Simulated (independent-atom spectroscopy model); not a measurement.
Calculated: angle-resolved photoelectron peak ratio of a uniform film on a substrate, with effective attenuation lengths from TPP-2M inelastic mean free paths (nominal band gaps) corrected for elastic scattering by the single-scattering albedo, Dirac-Hartree-Slater cross sections, magic-angle geometry in the dipole approximation. Angles are from the surface normal. Film NiO (6.36 g/cm³) on Si (2.33 g/cm³), photon energy 5414.7 eV, peaks Ni 2s (film) and Si 1s (substrate).

Attenuation lengths: 5.63 nm for the film peak in the film, 4.68 nm for the substrate peak in the film and 6.42 nm in the substrate.

Question: The model is R = R∞·[1 − exp(−d/(L_f cos θ))]/exp(−d/(L_s cos θ)), with L_f and L_s the lengths of the film and substrate peaks in the film, and R∞ = 0.5919 the ratio of the two bulk signals. How thick is the film?

```csv
emission angle (°),film/substrate ratio
0,0.381
10,0.389
20,0.415
30,0.464
40,0.553
45,0.622
50,0.719
55,0.862
```

Answer: d = 2.6 nm. At normal emission 1 − exp(−d/L_f) = 0.370 and exp(−d/L_s) = 0.574, which gives R ≈ 0.381.
